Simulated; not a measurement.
# Telling polymorphs of Li₈TiS₆ apart by ³³S

All values are calculated (DFT, r2SCAN, plane waves and PAW, scalar-relativistic, 500 eV cutoff), not measured. Q(³³S) = -69.40 mb, I = 3/2. The cells come from the Materials Project (computed, not necessarily observed phases), with the atoms as given. Spin–orbit coupling is left out.

Question: Rank the structures by their largest ³³S |C_Q|, smallest first.
A. P6_3cm, 30 atoms in the cell run; S sites: (1) 1 Ti at 2.25 Å, 4 Li at 2.44–2.46 Å. (2) 7 Li at 2.43–2.47 Å. (3) 1 Ti at 2.30 Å, 6 Li at 2.52–2.66 Å.
B. R-3, 15 atoms in the cell run; S site: 6 Li at 2.36–2.85 Å, 1 Ti at 2.50 Å

Answer: A (2.72 MHz), B (6.33 MHz).

Of two timed runs behind this (inputs of 15 to 30 atoms), the shorter took 68 s of wall time and the longer 2.4 min, on one thread of Arm Neoverse V1 or Arm Neoverse V2. The hosts were shared, and the program was a development build.
